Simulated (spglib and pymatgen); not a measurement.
**ScPd: a form to analyse**

```yaml
crystal:
  lattice:
    - [3.29947, 0.00000, 0.00000]
    - [0.00000, 3.29947, 0.00000]
    - [0.00000, 0.00000, 3.29947]
  atoms:
    - { symbol: Sc, position: [0.50000, 0.50000, 0.50000] }
    - { symbol: Pd, position: [0.00000, 0.00000, 0.00000] }
```

Question: Give it as an XYZ file.

Answer: 
```xyz
2
Lattice="3.2995 0.0000 0.0000 0.0000 3.2995 0.0000 0.0000 0.0000 3.2995" Properties=species:S:1:pos:R:3 pbc="T T T"
Sc     1.6497     1.6497     1.6497
Pd     0.0000     0.0000     0.0000
```

The structure is the DFT-relaxed one (GGA, GGA+U or r2SCAN) of Materials Project entry mp-2781. Analysis: spglib and pymatgen, 0.01 Å.
